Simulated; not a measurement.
# How far is this BiSb₂O₂ from the hull?

All numbers below come from DFT PBE, scalar-relativistic, plane waves, PAW. All cells share a 420 eV cutoff and Γ-centred k meshes spaced at most about 0.3 Å⁻¹ (about 0.25 or finer for metals, 2π included). No spin polarisation.

Energies over the elements count from the elements' standard structures at the same level (O₂ as a molecule), with no fitted energy shifts.

All energies are static (0 K, no zero-point motion). No dispersion correction is applied, so the spacing and binding between layers, chains or molecules are poorly described (Sb2O3 Pccn). These runs have no spin–orbit coupling, which can matter for Bi and Sb. In BiSb2O2 I4/mmm an odd number of electrons in the primitive cell allows no gap without spin; a larger cell or a magnetic state could open one.

The competitors are the elements and 16 reference phases of this chemical system (from databases or known types, among them Bi13O20, Bi2O3, Bi2O5, Bi3O2, Bi3Sb, Bi3SbO7, Bi4O7, BiO2), relaxed at the same level; other known phases may be missing.

The candidate was reached from: TmFe2Ge2 type (I4/mmm).

```
Sb Bi O
1.0
    -1.90306    1.90306    7.02833
     1.90306   -1.90306    7.02833
     1.90306    1.90306   -7.02833
Sb Bi O
2 1 2
Direct
  0.66074 0.66074 0.00000
  0.33926 0.33926 0.00000
  0.00000 0.00000 0.00000
  0.75000 0.25000 0.50000
  0.25000 0.75000 0.50000
```

Question: Where does it stand against these competitors?

Answer: Not stable. Its formation energy is -0.573 eV/atom. The lowest competing mixture at this composition is this:

| phase | space group | source | share of atoms | ΔE_f (eV/atom) |
| --- | --- | --- | --- | --- |
| Bi | - | element | 0.0667 | -0.0015 |
| BiSb | R3m (No. 160) | Materials Project | 0.2667 | -0.008 |
| Sb2O3 | Pccn (No. 56) | Materials Project | 0.6667 | -1.283 |

The lowest database cell of Bi (-0.0015) lies slightly below the reference, hence the non-zero entry.

The mixture lies at -0.858 eV/atom, and the candidate lies 0.29 eV/atom above it (0.28 eV/atom from unrounded values). The candidate matches no cell in the subsets of the Crystallography Open Database and the Materials Project at hand. The margin is far too high for a likely synthesis.
